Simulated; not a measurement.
# ZrO$_{2}$: computed property card

ZrO$_{2}$:
```xyz
12
Lattice="7.6746 0.0000 0.0000 0.0000 3.4467 0.0000 0.0000 0.0000 5.4185" Properties=species:S:1:pos:R:3 pbc="T T T"
Zr     6.3752     0.8617     0.7831
Zr     1.2994     2.5850     4.6354
Zr     5.1367     2.5850     3.4924
Zr     2.5379     0.8617     1.9261
O      0.8437     0.8617     0.5857
O      6.8308     2.5850     4.8328
O      2.9936     2.5850     3.2950
O      4.6810     0.8617     2.1235
O      2.7355     2.5850     0.7040
O      4.9391     0.8617     4.7146
O      1.1018     0.8617     3.4133
O      6.5728     2.5850     2.0053
```

Space group Pnma (No. 62); conventional cell a = 7.675 Å, b = 3.447 Å, c = 5.419 Å, α = β = γ = 90.00°.

Method: DFT-r²SCAN with PAW potentials. Structure relaxed to zero pressure with the same functional. Other levels are named where they apply.

Cell and energy:

Volume per atom: 11.94 Å³
Density: 5.71 g/cm³
Formation energy from the elements (no fitted shifts): -3.69 eV/atom

Electronic structure:

- Band gap: 4.68 eV (indirect)
- Valence-band maximum: on the Y–Γ line, 22 % of the way from Y (k = 0.000, 0.391, 0.000 in fractions of the reciprocal vectors)
- Conduction-band minimum: at Γ
- Smallest direct gap on the standard path: 4.82 eV
- Electron effective mass: 1.1, 1.5, 6.0 mₑ (principal values)
- Electron effective mass with spin–orbit coupling: 1.1, 1.5, 6.1 mₑ (principal values)
- Hole effective mass: 1.3, 3.2, 4.2 mₑ (principal values)
- Hole effective mass with spin–orbit coupling: 1.3, 3.2, 4.2 mₑ (principal values)
- HSE06 gap on the r²SCAN cell: 5.80 eV
- Gap with spin–orbit coupling: 4.68 eV

Mechanics:

- Bulk modulus (Birch–Murnaghan fit): 166 GPa
- Pressure derivative B′: 4.5

Charges:

- Bader charges = Zr +2.68, O -1.36 to -1.31 e

The workflow started from a Materials Project entry (that database holds measured and hypothetical structures alike); the Crystallography Open Database copy checked does not list it. It is not the phase usual at ambient conditions (space group No. 14). The r²SCAN relaxation kept the symmetry of its start; whether a distortion lowers the energy is not shown. The run is not spin-polarised. The references are the lowest solids computed at this level, not always the standard phases (solids in place of the gases). Scalar-relativistic: spin–orbit coupling is off unless named, which matters more the heavier the elements.

Potentials: the later of the program's two PAW sets.
